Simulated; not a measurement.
According to plane-wave PAW r²SCAN, ZrO2 in the tetragonal phase (P4_2/nmc; Zr on 2a, O on 4d) relaxes to a = 3.601 Å, c = 5.228 Å. Its formation energy from the elements is -3.69 eV/atom, with no fitted shifts.

It is gapped at this level: 4.60 eV (indirect). The valence maximum lies on the M–Γ line, 55 % of the way from M and the conduction minimum at Γ. The screened hybrid HSE06 puts the gap at 5.71 eV. Gap from r²SCAN with spin–orbit coupling: 4.60 eV. Electrons at the band edge weigh 0.63, 0.63, 2.2 mₑ (principal values). The hole mass is 0.70, 2.2, 10 mₑ (principal values).

The bulk modulus is 1790 kbar. Bader charges are Zr +2.70, O -1.35 e.

This is a known high-temperature phase of the composition, computed here at zero pressure and temperature. The r²SCAN relaxation kept the symmetry of its start; whether a distortion lowers the energy is not shown. No spin polarisation was allowed. The references are the lowest solids computed at this level, not always the standard phases (solids in place of the gases). Spin–orbit coupling is left out wherever it is not named.

Potentials: the later of the program's two PAW sets.
